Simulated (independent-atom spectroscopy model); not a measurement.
# BaSrDyMnO₆: photon attenuation

Material: BaSrDyMnO₆, density 6.271 g/cm³ (from a DFT-relaxed cell). Calculated by the mixture rule from the Elam, Ravel and Sieber tables (narrow beam).

| hν (keV) | μ/ρ (cm²/g) | half-value layer (mm) | photo (%) | coherent (%) | incoherent (%) |
| --- | --- | --- | --- | --- | --- |
| 5 | 268.9 | 0.00411 | 98.4 | 1.5 | 0.0 |
| 6.13 | 288.8 | 0.00383 | 98.7 | 1.2 | 0.0 |
| 8.048 | 228.7 | 0.00483 | 98.7 | 1.3 | 0.0 |
| 20 | 34.72 | 0.0318 | 96.6 | 3.1 | 0.3 |
| 50 | 5.870 | 0.188 | 93.1 | 4.8 | 2.0 |
| 59.54 | 6.771 | 0.163 | 95.0 | 3.2 | 1.8 |
| 59.9 | 6.665 | 0.166 | 95.0 | 3.2 | 1.8 |
| 100 | 1.772 | 0.624 | 88.3 | 5.1 | 6.6 |
| 110 | 1.392 | 0.794 | 86.3 | 5.4 | 8.3 |
| 200 | 0.3524 | 3.14 | 63.8 | 7.3 | 28.9 |
